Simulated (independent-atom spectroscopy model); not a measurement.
Calculated: angle-resolved photoelectron peak ratio of a uniform film on a substrate, with effective attenuation lengths from TPP-2M inelastic mean free paths (nominal band gaps) corrected for elastic scattering by the single-scattering albedo, Dirac-Hartree-Slater cross sections, magic-angle geometry in the dipole approximation. Angles are from the surface normal. Film WS₂ (6.96 g/cm³) on InP (4.81 g/cm³), photon energy 1486.7 eV, peaks W 4d5/2 (film) and In 3d5/2 (substrate).

Attenuation lengths: 1.85 nm for the film peak in the film, 1.61 nm for the substrate peak in the film and 1.98 nm in the substrate.

Q: The model is R = R∞·[1 − exp(−d/(L_f cos θ))]/exp(−d/(L_s cos θ)), with L_f and L_s the lengths of the film and substrate peaks in the film, and R∞ = 0.5866 the ratio of the two bulk signals. How thick is the film?

```
emission angle (°)  film/substrate ratio
                 0                  1.90
                10                  1.96
                20                  2.15
                30                  2.55
                40                  3.36
                45                  4.07
                50                  5.19
                55                  7.10
```

A: d = 2.4 nm. At normal emission 1 − exp(−d/L_f) = 0.726 and exp(−d/L_s) = 0.225, which gives R ≈ 1.90.
